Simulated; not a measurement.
AlB₂:
```cif
data_AlB2
_chemical_formula_sum 'Al1 B2'
_space_group_name_H-M_alt 'P6/mmm'
_space_group_IT_number 191
_space_group_name_Hall '-P 6 2'
_cell_length_a 2.99772
_cell_length_b 2.99772
_cell_length_c 3.26342
_cell_angle_alpha 90.000
_cell_angle_beta 90.000
_cell_angle_gamma 120.000
loop_
_atom_site_label
_atom_site_type_symbol
_atom_site_symmetry_multiplicity
_atom_site_Wyckoff_symbol
_atom_site_fract_x
_atom_site_fract_y
_atom_site_fract_z
_atom_site_occupancy
Al1 Al 1 a 0.00000 0.00000 0.00000 1
B1 B 2 d 0.33333 0.66667 0.50000 1
```

Relaxed with PBEsol.

Problem. Which orbitals make up the states near the Fermi level in DFT-PBEsol with PAW potentials?

Solution. Within 0.5 eV of the Fermi level: B 2p 44 %, Al 3s 26 %, Al 3p 19 %, B 2s 5 %, outside the projected shells 6 %. Projections are on Löwdin-orthogonalised atomic valence shells; empty p or d shells of many metals are not among them.

Problem. Tabulate the density of states.

Solution. States/eV per cell of 3 atoms, in 0.25 eV bins, energy from the Fermi level.

```tsv
E (eV)	total	B 2p	Al 3p	Al 3s
-7.85	0.66	0.42	0.10	0.03
-7.60	0.67	0.43	0.11	0.03
-7.35	0.67	0.44	0.10	0.03
-7.10	0.72	0.47	0.11	0.03
-6.85	0.79	0.52	0.13	0.03
-6.60	0.78	0.52	0.12	0.03
-6.35	0.76	0.51	0.11	0.03
-6.10	0.78	0.54	0.11	0.03
-5.85	0.79	0.55	0.11	0.02
-5.60	0.81	0.58	0.10	0.02
-5.35	0.83	0.61	0.10	0.02
-5.10	0.87	0.66	0.10	0.02
-4.85	0.98	0.74	0.11	0.04
-4.60	1.11	0.86	0.12	0.05
-4.35	1.10	0.87	0.11	0.05
-4.10	1.11	0.89	0.11	0.05
-3.85	0.99	0.79	0.10	0.04
-3.60	0.88	0.70	0.09	0.04
-3.35	0.80	0.63	0.09	0.04
-3.10	0.75	0.59	0.08	0.04
-2.85	0.70	0.55	0.08	0.04
-2.60	0.66	0.53	0.07	0.04
-2.35	0.63	0.50	0.07	0.03
-2.10	0.60	0.48	0.06	0.03
-1.85	0.57	0.45	0.06	0.03
-1.60	0.52	0.42	0.05	0.03
-1.35	0.43	0.32	0.05	0.05
-1.10	0.36	0.24	0.05	0.06
-0.85	0.30	0.17	0.05	0.06
-0.60	0.30	0.16	0.05	0.07
-0.35	0.33	0.15	0.06	0.09
-0.10	0.36	0.16	0.07	0.10
0.15	0.38	0.16	0.07	0.10
0.40	0.42	0.17	0.08	0.11
0.65	0.45	0.19	0.09	0.11
0.90	0.50	0.22	0.11	0.11
1.15	0.54	0.22	0.12	0.12
1.40	0.56	0.22	0.12	0.12
1.65	0.57	0.21	0.12	0.12
1.90	0.62	0.21	0.12	0.14
2.15	0.65	0.20	0.12	0.15
2.40	0.71	0.19	0.12	0.18
2.65	0.89	0.23	0.15	0.22
2.90	1.10	0.29	0.19	0.27
3.15	1.15	0.33	0.21	0.26
3.40	1.31	0.42	0.27	0.27
3.65	1.21	0.40	0.25	0.25
3.90	0.97	0.36	0.20	0.17
4.15	0.89	0.34	0.18	0.15
4.40	1.07	0.40	0.24	0.15
4.65	1.03	0.35	0.26	0.15
```

The cell was relaxed with PBEsol under the symmetry of its start.

Potentials: the earlier of the program's two PAW sets. The files were generated under PBE; for other functionals the program regenerates the frozen cores, and for LDA and PBEsol the local potential too.
